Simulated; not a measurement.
A starting guess for Al₂O₃:

```yaml
crystal:
  lattice:
    - [2.37908, 1.37356, 4.32990]
    - [-2.37908, 1.37356, 4.32990]
    - [0.00000, -2.74712, 4.32990]
  atoms:
    - { symbol: Al, position: [0.35229, 0.35229, 0.35229] }
    - { symbol: Al, position: [0.14771, 0.14771, 0.14771] }
    - { symbol: Al, position: [0.64771, 0.64771, 0.64771] }
    - { symbol: Al, position: [0.85229, 0.85229, 0.85229] }
    - { symbol: O, position: [0.55621, 0.94379, 0.25000] }
    - { symbol: O, position: [0.25000, 0.55621, 0.94379] }
    - { symbol: O, position: [0.94379, 0.25000, 0.55621] }
    - { symbol: O, position: [0.44379, 0.05621, 0.75000] }
    - { symbol: O, position: [0.75000, 0.44379, 0.05621] }
    - { symbol: O, position: [0.05621, 0.75000, 0.44379] }
```

Problem. What pressure and largest force component does PBEsol in a plane-wave PAW code find here?

Solution. 2.1 GPa and 0.07 eV/Å.

Problem. Cell and atoms are relaxed under the start's symmetry. What changes?

Solution. The volume grows by 0.9 % and the energy changes by -1 meV/atom; space group R-3c. Structure at the end of this first relaxation, on a coarse k-mesh:
```yaml
crystal:
  lattice:
    - [2.38679, 1.37801, 4.33853]
    - [-2.38679, 1.37801, 4.33853]
    - [0.00000, -2.75603, 4.33853]
  atoms:
    - { symbol: Al, position: [0.35205, 0.35205, 0.35205] }
    - { symbol: Al, position: [0.14795, 0.14795, 0.14795] }
    - { symbol: Al, position: [0.64795, 0.64795, 0.64795] }
    - { symbol: Al, position: [0.85205, 0.85205, 0.85205] }
    - { symbol: O, position: [0.55589, 0.94411, 0.25000] }
    - { symbol: O, position: [0.25000, 0.55589, 0.94411] }
    - { symbol: O, position: [0.94411, 0.25000, 0.55589] }
    - { symbol: O, position: [0.44411, 0.05589, 0.75000] }
    - { symbol: O, position: [0.75000, 0.44411, 0.05589] }
    - { symbol: O, position: [0.05589, 0.75000, 0.44411] }
```

The cell was relaxed with PBEsol under the symmetry of its start.

Potentials: the later of the program's two PAW sets.
